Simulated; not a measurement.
Question: Ti₂Ga in space group P6_3/mmc (No. 194; Ti on 2d, Ti on 2a, Ga on 2c) is relaxed with the unnamed program at the PBE level (PAW). What lattice parameters of the conventional cell result?

Answer: a = 4.530 Å, c = 5.470 Å.

The workflow started from an entry of the Crystallography Open Database (COD). Whether it is the stable phase at ambient conditions was not checked. The PBE relaxation kept the symmetry of its start; whether a distortion lowers the energy is not shown. The run is not spin-polarised. Axis ratios of metals converge slowly with the k-mesh, so a and c are less sure than the volume.

Potentials: the later of the program's two PAW sets.
